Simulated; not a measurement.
Na$_{2}$Se (anti-fluorite)

```
CELL_PARAMETERS angstrom
      0.00000     3.32212     3.32212
      3.32212     0.00000     3.32212
      3.32212     3.32212     0.00000
ATOMIC_POSITIONS crystal
  Na 0.25000 0.25000 0.25000
  Na 0.75000 0.75000 0.75000
  Se 0.00000 0.00000 0.00000
```

The slice is a {110} plane (indices of the conventional cell) through the point (0.250, 0.250, 0.250) (fractional), spanned by u = [100] and v = [1 -1 -1] in vectors of this cell: u (4.70 Å) and v (6.64 Å, at 90° to u). It covers one period; positions are fractions (u, v).

All values below come from LDA (plane waves to 420 eV, PAW, scalar-relativistic). k mesh 9×9×9. Near the nuclei the fields are pseudised (PAW); where an atom keeps semicore shells as valence, they peak there. Na2Se was relaxed with its symmetry unable to fall.

Three fields on this plane, each scaled to ten steps between its own extremes (0 low, 9 high; the total valence density on a logarithmic scale, the potential cut 8 eV below its top; x marks points blanked near nuclei; v = 0 in the bottom row):

Map A
```
|xxxxx54455555445xxxx|
|xxxx5434444434446xxx|
|xxx643333333333346xx|
|xx65333222222223356x|
|55443322212122233445|
|44443322111112233444|
|44443322110112233444|
|44443322111112233444|
|55443322212122233445|
|xx65332222222233356x|
|xxx643333333333346xx|
|xxxx6444344444345xxx|
|xxxxx54455555445xxxx|
|xxxxx55566666555xxxx|
|xxxxx66677777666xxxx|
|xxxx6677888888766xxx|
|xxx767899xxx998767xx|
|xx667899xxxxx998766x|
|5556789xxxxxxx987655|
|445678xxxxxxxxx87654|
|445679xxxxxxxxx97654|
|445678xxxxxxxxx87654|
|5556789xxxxxxx987655|
|xx667899xxxxx998766x|
|xxx767899xxx998767xx|
|xxxx6678888887766xxx|
|xxxxx66677777666xxxx|
|xxxxx55566666555xxxx|
```

Map B
```
|xxxxx57899999875xxxx|
|xxxx3678999998763xxx|
|xxx257889999988752xx|
|xx35678999999987653x|
|55677899999999987765|
|77788999999999998877|
|77888999999999998887|
|77788999999999998877|
|55677899999999987765|
|xx35678999999987653x|
|xxx257889999988752xx|
|xxxx3678999998763xxx|
|xxxxx57899999875xxxx|
|xxxxx57899999875xxxx|
|xxxxx67888888876xxxx|
|xxxx4677655567764xxx|
|xxx357640xxx046753xx|
|xx457640xxxxx046754x|
|5567760xxxxxxx057765|
|777874xxxxxxxxx47877|
|778874xxxxxxxxx47887|
|777874xxxxxxxxx47877|
|5567750xxxxxxx067765|
|xx457640xxxxx046754x|
|xxx357640xxx046753xx|
|xxxx4677655567764xxx|
|xxxxx67888888876xxxx|
|xxxxx57899999875xxxx|
```

Map C
```
|xxxxx00245554200xxxx|
|xxxx0000122210000xxx|
|xxx000000000000000xx|
|xx00000000000000000x|
|00000000000000000000|
|00000000000000000000|
|00000000000000000000|
|00000000000000000000|
|00000000000000000000|
|xx00000000000000000x|
|xxx000000000000000xx|
|xxxx0000122210000xxx|
|xxxxx00245554200xxxx|
|xxxxx01567776510xxxx|
|xxxxx03789998730xxxx|
|xxxx0179999999710xxx|
|xxx005999xxx999500xx|
|xx003899xxxxx998300x|
|0002799xxxxxxx997200|
|002699xxxxxxxxx99620|
|013799xxxxxxxxx99731|
|002699xxxxxxxxx99620|
|0002799xxxxxxx997200|
|xx003899xxxxx998300x|
|xxx005999xxx999500xx|
|xxxx0179999999710xxx|
|xxxxx03789998730xxxx|
|xxxxx01567776510xxxx|
```

Task: Assign the maps to these fields: electron localisation function (ELF); valence electron density; electrostatic potential energy of an electron, from the cell's mean.

Result: A is the valence electron density; B is the electrostatic potential energy of an electron, from the cell's mean; C is the electron localisation function (ELF).
